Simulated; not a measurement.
KNbO3 (tetragonal-perovskite type, space group P4mm)

```
KNbO3
1.0
    3.97534     0.00000     0.00000
    0.00000     3.97534     0.00000
    0.00000     0.00000     4.10753
Nb K O
1 1 3
Direct
  0.50000   0.50000   0.45237
  0.00000   0.00000   0.93526
  0.50000   0.50000   0.90159
  0.50000   0.00000   0.40839
  0.00000   0.50000   0.40839
```

In this cell atom 5 (O, nearest neighbour Nb at 1.996 Å; its periodic images, 4.0 Å or more away, move with it) is moved by s along Cartesian [110], unit vector (0.707, 0.707, 0.000); all other atoms and the cell stay fixed.

All values below come from r2SCAN (plane waves to 500 eV, PAW, scalar-relativistic). k mesh 7×7×7 (Γ-centred), Fermi-Dirac smearing 0.05 eV. The energy includes the smearing's −TS. KNbO3 is run without spin polarisation. KNbO3 was relaxed with its symmetry unable to fall. This is a high-temperature form of KNbO3. ΔE is measured from the undisplaced structure.

```
s (Å)   ΔE (meV/cell)
------  -------------
-0.200          144.5
-0.160           89.9
-0.120           49.4
-0.080       withheld
-0.040            5.3
0.000             0.0
0.040             5.3
0.080        withheld
0.120            49.4
0.160            89.9
0.200           144.5
```

### Question
Fit an even polynomial form (powers 2, 4) to the given rows and predict ΔE at s = 0.080.

### Answer
Least squares on the 9 given rows: ΔE = (3330)·s² + (7073)·s⁴, in meV/cell with s in Å; root-mean-square residual 0.03 meV/cell. At 0.080 the fit gives 21.6 meV/cell; the calculation gives 21.6 meV/cell, the same to the digits shown. The quadratic term alone would give 21.3 meV/cell.

(A displaced cell: forces are minus the slopes of the energy, force constants its curvatures, and phonons follow from these.)
